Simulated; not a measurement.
Input:

Input:
```yaml
crystal:
  lattice:
    - [2.514829575, -4.0576999018, 0.0]
    - [2.514829575, 4.0576999018, 0.0]
    - [0.0, 0.0, 3.9099876894]
  atoms:
    - { symbol: Y, position: [0.0, 0.0, 0.0] }
    - { symbol: Si, position: [0.5, 0.5, 0.5] }
    - { symbol: Ni, position: [0.3417577304, 0.6582422696, 0.0] }
    - { symbol: Ni, position: [0.6582422696, 0.3417577304, 0.0] }
    - { symbol: Ni, position: [0.5, 0.0, 0.5] }
    - { symbol: Ni, position: [0.0, 0.5, 0.5] }
kpoints:
  mp_grid: { grid: [10, 10, 11] }
  band_path:
    path:
      - [[0.0, 0.0, 0.0], [-0.5, 0.5, 0.0], [-0.346027866, 0.653972134, 0.0]]  # Γ-Y-C_0
      - [[0.346027866, 0.346027866, 0.0], [0.0, 0.0, 0.0], [0.0, 0.0, 0.5], [0.346027866, 0.346027866, 0.5]]  # Σ_0-Γ-Z-A_0
      - [[-0.346027866, 0.653972134, 0.5], [-0.5, 0.5, 0.5], [-0.5, 0.5, 0.0]]  # E_0-T-Y
      - [[0.0, 0.0, 0.0], [0.0, 0.5, 0.0], [0.0, 0.5, 0.5], [0.0, 0.0, 0.5], [-0.5, 0.5, 0.5]]  # Γ-S-R-Z-T
    npoints: 10
hamiltonian:
  xc: r2scan
  pseudopotentials: { kind: paw }
scf:
  n_extra_bands: 12
  convergence: { dr2_threshold: 0.0000000001 }
  occupations: { method: gaussian, width: 0.05 }
checkpoint: { write: metal.run }
output:
  forces: true
  stress: true
  eigenvalues: true
  cutoff_correction: 700 eV
  dos:
    e_range: [-15.0, 12.0]
    de: 0.05
    nscf_kmesh: { grid: [15, 15, 16] }
    projected: { site_lists: { cell: [Ni, Si, Y] } }
```

Output (shortened):

```
Pseudopotential: Y, paw, valence charge 11
Pseudopotential: Si, paw, valence charge 4
Pseudopotential: Ni, paw, valence charge 18
Functional definition: r2SCAN
Crystal: 6 atoms, lattice volume = 79.798 Å³
Basis set: ecut = 500 eV, 2021 PW (Γ), exchange–correlation on 144×144×120 points (64 copies of the dense FFT grid, shifted against one another)
Bands: 56, of which v1, the nominal top of the filled ones, is band 44 counted from 1 (43 counted from 0)
Symmetry: 8 space group operations
Space group: Cmmm (ITA 65), of the structure as read, at distance tolerance 4.3e-5 Å
k-points: 186 of 1100
SCF iter   1: F=—  HF=-27883.328327 eV  |F-HF|=—  |Δ(HF+E_count)|=         —  Δρ=3.54e-2  dr2=8.94e-1  dr2_τ=1.95e-1  ethr=1.77e-3  ⟨swp⟩=5.9  Hψ=39248  notcnv=0  defer=46
preconditioner: auto → Kerker (q_TF=auto, 2.768 Å⁻¹)
SCF iter   2: F=—  HF=-27883.571848 eV  |F-HF|=—  |Δ(HF+E_count)|=   2.44e-1  Δρ=3.00e-2  dr2=3.71e-1  dr2_τ=8.14e-3  ethr=1.03e-3  ⟨swp⟩=3.0  Hψ=18149  notcnv=0  defer=1048
SCF iter   3: F=—  HF=-27883.520189 eV  |F-HF|=—  |Δ(HF+E_count)|=   5.17e-2  Δρ=1.31e-2  dr2=1.48e-1  dr2_τ=2.79e-4  ethr=4.26e-4  ⟨swp⟩=3.0  Hψ=15406  notcnv=0  defer=1048
SCF iter   4: F=—  HF=-27883.512253 eV  |F-HF|=—  |Δ(HF+E_count)|=   7.94e-3  Δρ=1.29e-2  dr2=1.13e-1  dr2_τ=4.09e-4  ethr=1.70e-4  ⟨swp⟩=2.5  Hψ=13797  notcnv=0  defer=1051
SCF iter   5: F=—  HF=-27883.502645 eV  |F-HF|=—  |Δ(HF+E_count)|=   9.61e-3  Δρ=4.90e-3  dr2=9.99e-3  dr2_τ=1.53e-4  ethr=1.29e-4  ⟨swp⟩=2.2  Hψ=12880  notcnv=0  defer=1051
SCF iter   6: F=—  HF=-27883.504861 eV  |F-HF|=—  |Δ(HF+E_count)|=   2.22e-3  Δρ=3.64e-3  dr2=1.08e-2  dr2_τ=3.94e-5  ethr=1.15e-5  ⟨swp⟩=2.0  Hψ=17746  notcnv=0  defer=1051
SCF iter   7: F=—  HF=-27883.504520 eV  |F-HF|=—  |Δ(HF+E_count)|=   3.41e-4  Δρ=3.28e-3  dr2=7.20e-3  dr2_τ=3.08e-5  ethr=1.15e-5  ⟨swp⟩=1.0  Hψ=9365  notcnv=0  defer=1051
SCF iter   8: F=—  HF=-27883.504029 eV  |F-HF|=—  |Δ(HF+E_count)|=   4.90e-4  Δρ=1.50e-3  dr2=1.36e-3  dr2_τ=6.83e-6  ethr=8.28e-6  ⟨swp⟩=1.0  Hψ=9365  notcnv=0  defer=1051
SCF iter  18: F=-27883.503903 eV  HF=-27883.503903 eV  |F-HF|=7.28e-12  |Δ(HF+E_count)|=  3.64e-12  Δρ=6.14e-8  dr2=2.44e-12  dr2_τ=2.28e-14  ethr=1.00e-12  ⟨swp⟩=4.0  Hψ=29730  notcnv=0
SCF 1 converged in 18 iterations: F = -27883.503903 eV  dr2 = 2.44e-12
NSCF: frozen V_eff on 114 k-points
NSCF: frozen V_eff on 576 k-points
SCF converged after 18 iterations
Free energy (F): -27883.503903 eV
Harris-Foulkes:  -27883.503903 eV  (|F-HF|=7.28e-12)
Internal energy: -27883.499993 eV  (E = F + TS)
E sigma→0 (E₀):  -27883.501948 eV
Entropy (-TS):   -0.003909 eV (-0.652 meV/atom)
Estimated correction to a cutoff of 700 eV: -0.010080 eV
Fermi energy:    15.702602 eV
--- Per-component energies (eV) ---
  E_band       = -1419.555116
  E_kinetic    = 1489.139463
  E_local      = -17644.143156  (includes V_loc(G=0)·N_el)
  E_nonlocal   = 2637.108133
  E_hartree    = 7550.843739
  E_xc         = -539.622451
  E_vxc        = -748.103244  (∫ρ·V_xc dr)
  E_paw        = -9943.268717  (= ΣΔE_a)
  E_vpaw       = -2305.166981  (= ΣTr[D̂ρ^β])
  E_aug_tail   = 0.000970  (compensation charges beyond the density's cutoff)
  E_vtau       = 49.922218  (kinetic-family band-sum trace: ∫τ·v_τ [+ j·A + Jᵃ·Aᵃ] dr)
  E_ewald      = -11432.127314
  E_core_change = -1.430661  (= ΣΔE_core)
  E_smearing   = -0.003909  (= −TS)
  E_closure    =  0.000000  (closes the sum)
  Σ components = -27883.503903   (vs F -27883.503903, Δ=0.00e0)
  [band-id]    e_kinetic+e_local+e_nonlocal+2·e_hartree+e_vxc+e_vpaw+e_augmentation_tail+e_vtau = -1419.555119   (vs E_band -1419.555116, Δ=-2.97e-6)
--- Forces (eV/Å), atoms counted from 1 ---
  atom   1  Y      0.00000000     0.00000000     0.00000000
  atom   2  Si     0.00000000     0.00000000     0.00000000
  atom   3  Ni     0.00000000    -0.00147337     0.00000000
  atom   4  Ni     0.00000000     0.00147337     0.00000000
  atom   5  Ni     0.00000000     0.00000000     0.00000000
  atom   6  Ni     0.00000000     0.00000000     0.00000000
  max |Σ_I F_I| component: 4.34e-19 eV/Å
--- Stress (GPa, compression-positive) ---
        0.006146       0.000000       0.000000
        0.000000       0.007097       0.000000
        0.000000       0.000000      -0.003358
  P = ⅓ Tr σ = 0.0033 GPa (0.033 kbar)
--- Band table (eV; the first three rows and the last of 186) ---
  k-point 0: bands = ["-91.0931", "-91.0781", "-91.0396", "-91.0393", "-50.1726", "-50.1500", "-50.1221", "-50.0938", "-49.9810", "-49.9463", "-49.9428", "-49.9247", "-49.8957", "-49.8868", "-49.8742", "-49.8713", "-27.8562", "-7.2915", "-7.2366", "-7.2365", …
  k-point 1: bands = ["-91.0928", "-91.0781", "-91.0399", "-91.0393", "-50.1698", "-50.1621", "-50.1098", "-50.0932", "-49.9850", "-49.9527", "-49.9425", "-49.9211", "-49.8917", "-49.8868", "-49.8748", "-49.8717", "-27.8556", "-7.2900", "-7.2495", "-7.2355", …
  k-point 2: bands = ["-91.0918", "-91.0781", "-91.0409", "-91.0393", "-50.1805", "-50.1621", "-50.0918", "-50.0911", "-49.9943", "-49.9665", "-49.9418", "-49.9154", "-49.8867", "-49.8824", "-49.8764", "-49.8727", "-27.8538", "-7.2860", "-7.2840", "-7.2328", …
  k-point 185: bands = ["-91.0884", "-91.0781", "-91.0432", "-91.0403", "-50.2168", "-50.1251", "-50.0869", "-50.0588", "-50.0183", "-50.0028", "-49.9394", "-49.9206", "-49.8828", "-49.8810", "-49.8676", "-49.8626", "-27.8467", "-7.3824", "-7.2766", …
```

Cost: very roughly 9 core-minutes on shared cores.

The workflow started from a Materials Project entry (that database holds measured and hypothetical structures alike); the Crystallography Open Database copy checked does not list it. Whether it is the stable phase at ambient conditions was not checked. The cell was relaxed with r²SCAN under the symmetry of its start; whether a distortion lowers the energy is not shown. The run is not spin-polarised. Scalar-relativistic: spin–orbit coupling is off unless named, which matters more the heavier the elements.

Potentials: the later of the program's two PAW sets.

The program is a plane-wave DFT code.
